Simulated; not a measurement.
A run. Input:

Input:
```yaml
crystal:
  lattice:
    - [4.0268434824, 0.0, 0.0]
    - [-2.0134217412, 3.4873487528, 0.0]
    - [0.0, 0.0, 9.7536670209]
  atoms:
    - { symbol: Y, position: [0.3333333333, 0.6666666667, 0.1641735694] }
    - { symbol: Y, position: [0.6666666667, 0.3333333333, 0.8358264306] }
    - { symbol: Y, position: [0.0, 0.0, 0.5] }
    - { symbol: Ge, position: [0.0, 0.0, 0.0] }
    - { symbol: S, position: [0.3333333333, 0.6666666667, 0.6587538535] }
    - { symbol: S, position: [0.6666666667, 0.3333333333, 0.3412461465] }
kpoints:
  mp_grid: { grid: [12, 12, 5] }
  band_path:
    path:
      - [[0.0, 0.0, 0.0], [0.5, 0.0, 0.0], [0.3333333333, 0.3333333333, 0.0], [0.0, 0.0, 0.0], [0.0, 0.0, 0.5], [0.5, 0.0, 0.5], [0.3333333333, 0.3333333333, 0.5], [0.0, 0.0, 0.5]]  # Γ-M-K-Γ-A-L-H-A
      - [[0.5, 0.0, 0.5], [0.5, 0.0, 0.0]]  # L-M
      - [[0.3333333333, 0.3333333333, 0.5], [0.3333333333, 0.3333333333, 0.0]]  # H-K
    npoints: 12
hamiltonian:
  xc: r2scan
  pseudopotentials: { kind: paw }
scf:
  n_extra_bands: 12
  convergence: { dr2_threshold: 0.0000000001 }
  occupations: { method: gaussian, width: 0.05 }
checkpoint: { write: metal.run }
output:
  forces: true
  stress: true
  eigenvalues: true
  cutoff_correction: 700 eV
  dos:
    e_range: [-15.0, 12.0]
    de: 0.05
    nscf_kmesh: { grid: [18, 18, 7] }
    projected: { site_lists: { cell: [Ge, S, Y] } }
```

Output (shortened):

```
Pseudopotential: Y, paw, valence charge 11
Pseudopotential: Ge, paw, valence charge 14
Pseudopotential: S, paw, valence charge 6
Functional definition: r2SCAN
Crystal: 6 atoms, lattice volume = 136.971 Å³
Basis set: ecut = 500 eV, 3485 PW (Γ), exchange–correlation on 120×120×288 points (64 copies of the dense FFT grid, shifted against one another)
Bands: 42, of which v1, the nominal top of the filled ones, is band 30 counted from 1 (29 counted from 0)
Symmetry: 12 space group operations
Space group: P-3m1 (ITA 164), of the structure as read, at distance tolerance 5.2e-5 Å
k-points: 81 of 720
SCF iter   1: F=—  HF=-17705.016332 eV  |F-HF|=—  |Δ(HF+E_count)|=         —  Δρ=8.16e-3  dr2=5.38e-1  dr2_τ=3.10e-2  ethr=1.77e-3  ⟨swp⟩=6.0  Hψ=13150  notcnv=0  defer=26
preconditioner: auto → Resta (q_TF=auto, 2.371 Å⁻¹)
SCF iter   2: F=—  HF=-17705.067757 eV  |F-HF|=—  |Δ(HF+E_count)|=   5.14e-2  Δρ=3.94e-3  dr2=3.20e-2  dr2_τ=2.43e-3  ethr=9.12e-4  ⟨swp⟩=2.4  Hψ=5337  notcnv=0  defer=494
preconditioner: auto → Kerker (q_TF=auto, 2.371 Å⁻¹)
SCF iter   3: F=—  HF=-17705.065873 eV  |F-HF|=—  |Δ(HF+E_count)|=   1.88e-3  Δρ=2.38e-3  dr2=1.21e-2  dr2_τ=2.08e-4  ethr=5.42e-5  ⟨swp⟩=2.4  Hψ=4420  notcnv=0  defer=494
SCF iter   4: F=—  HF=-17705.065686 eV  |F-HF|=—  |Δ(HF+E_count)|=   1.87e-4  Δρ=1.06e-3  dr2=2.17e-3  dr2_τ=2.75e-5  ethr=2.06e-5  ⟨swp⟩=2.0  Hψ=4334  notcnv=0  defer=494
SCF iter   5: F=—  HF=-17705.065013 eV  |F-HF|=—  |Δ(HF+E_count)|=   6.73e-4  Δρ=2.98e-4  dr2=2.27e-4  dr2_τ=3.38e-6  ethr=3.67e-6  ⟨swp⟩=2.0  Hψ=4797  notcnv=0  defer=494
SCF iter   6: F=—  HF=-17705.065035 eV  |F-HF|=—  |Δ(HF+E_count)|=   2.18e-5  Δρ=6.41e-5  dr2=1.30e-5  dr2_τ=6.31e-7  ethr=3.85e-7  ⟨swp⟩=2.0  Hψ=4374  notcnv=0  defer=494
SCF iter   7: F=—  HF=-17705.065037 eV  |F-HF|=—  |Δ(HF+E_count)|=   2.28e-6  Δρ=2.20e-5  dr2=1.47e-6  dr2_τ=4.17e-8  ethr=2.20e-8  ⟨swp⟩=2.0  Hψ=3761  notcnv=0  defer=494
SCF iter   8: F=—  HF=-17705.065038 eV  |F-HF|=—  |Δ(HF+E_count)|=   6.27e-7  Δρ=5.27e-6  dr2=6.59e-8  dr2_τ=4.46e-9  ethr=2.50e-9  ⟨swp⟩=2.0  Hψ=4254  notcnv=0  defer=494
SCF iter  11: F=-17705.065038 eV  HF=-17705.065038 eV  |F-HF|=7.28e-12  |Δ(HF+E_count)|=  2.76e-10  Δρ=1.39e-7  dr2=4.94e-11  dr2_τ=2.28e-12  ethr=1.00e-12  ⟨swp⟩=10.3  Hψ=15207  notcnv=0
SCF 1 converged in 11 iterations: F = -17705.065038 eV  dr2 = 4.94e-11
NSCF: frozen V_eff on 111 k-points
NSCF: frozen V_eff on 229 k-points
SCF converged after 11 iterations
Free energy (F): -17705.065038 eV
Harris-Foulkes:  -17705.065038 eV  (|F-HF|=7.28e-12)
Internal energy: -17705.062771 eV  (E = F + TS)
E sigma→0 (E₀):  -17705.063904 eV
Entropy (-TS):   -0.002267 eV (-0.378 meV/atom)
Estimated correction to a cutoff of 700 eV: -0.007937 eV
Fermi energy:    11.042634 eV
--- Per-component energies (eV) ---
  E_band       = -434.068607
  E_kinetic    = 1246.150206
  E_local      = -4655.020622  (includes V_loc(G=0)·N_el)
  E_nonlocal   = 623.698751
  E_hartree    = 1858.311227
  E_xc         = -763.130078
  E_vxc        = -931.138481  (∫ρ·V_xc dr)
  E_paw        = -11777.152008  (= ΣΔE_a)
  E_vpaw       = -483.180896  (= ΣTr[D̂ρ^β])
  E_aug_tail   = 0.000027  (compensation charges beyond the density's cutoff)
  E_vtau       = 48.799756  (kinetic-family band-sum trace: ∫τ·v_τ [+ j·A + Jᵃ·Aᵃ] dr)
  E_ewald      = -4236.153113
  E_core_change = -1.767160  (= ΣΔE_core)
  E_smearing   = -0.002267  (= −TS)
  E_closure    = 0.000000  (closes the sum)
  Σ components = -17705.065038   (vs F -17705.065038, Δ=0.00e0)
  [band-id]    e_kinetic+e_local+e_nonlocal+2·e_hartree+e_vxc+e_vpaw+e_augmentation_tail+e_vtau = -434.068806   (vs E_band -434.068607, Δ=-1.99e-4)
--- Forces (eV/Å), atoms counted from 1 ---
  atom   1  Y      0.00000000     0.00000000     0.00055720
  atom   2  Y      0.00000000     0.00000000    -0.00055720
  atom   3  Y      0.00000000     0.00000000     0.00000000
  atom   4  Ge     0.00000000     0.00000000     0.00000000
  atom   5  S      0.00000000     0.00000000    -0.00017809
  atom   6  S      0.00000000     0.00000000     0.00017809
  max |Σ_I F_I| component: 2.89e-19 eV/Å
--- Stress (GPa, compression-positive) ---
        0.001092       0.000000       0.000000
        0.000000       0.001092       0.000000
        0.000000       0.000000       0.001930
  P = ⅓ Tr σ = 0.0014 GPa (0.014 kbar)
--- Band table (eV; the first three rows and the last of 81) ---
  k-point 0: bands = ["-34.4422", "-33.2363", "-33.2256", "-13.8763", "-13.7328", "-13.7328", "-12.8291", "-12.8291", "-12.7926", "-12.5955", "-12.5826", "-12.5826", "-12.5443", "-12.5172", "-12.5172", "-12.3104", "-12.3104", "-4.2497", "-3.5969", "2.1836", …
  k-point 1: bands = ["-34.4422", "-33.2363", "-33.2256", "-13.8766", "-13.7328", "-13.7328", "-12.8291", "-12.8291", "-12.7893", "-12.5994", "-12.5826", "-12.5826", "-12.5436", "-12.5172", "-12.5172", "-12.3103", "-12.3103", "-4.2438", "-3.6045", "2.2095", …
  k-point 2: bands = ["-34.4422", "-33.2364", "-33.2256", "-13.8770", "-13.7328", "-13.7328", "-12.8291", "-12.8291", "-12.7836", "-12.6059", "-12.5826", "-12.5826", "-12.5425", "-12.5173", "-12.5173", "-12.3103", "-12.3103", "-4.2338", "-3.6170", "2.2538", …
  k-point 80: bands = ["-34.4291", "-33.2183", "-33.2183", "-13.8787", "-13.8787", "-13.8030", "-12.8527", "-12.8527", "-12.7090", "-12.7090", "-12.6976", "-12.6259", "-12.5700", "-12.5403", "-12.5403", "-12.3585", "-12.3585", "-3.5960", "-3.5960", "3.3084", …
```

Cost: roughly 2.8 core-minutes on shared cores.

The first step of the workflow began from a Materials Project structure, measured or hypothetical; the Crystallography Open Database copy checked does not list it. Its standing as an ambient phase is unchecked. Symmetry was held in the r²SCAN relaxation; its stability against distortions is not shown here. No spin polarisation was allowed. With an odd number of electrons in the cell and no spin polarisation, the count alone makes it a metal. Scalar-relativistic: spin–orbit coupling is off unless named, which matters more the heavier the elements.

Potentials: the later of the program's two PAW sets.

The program is a plane-wave DFT code.
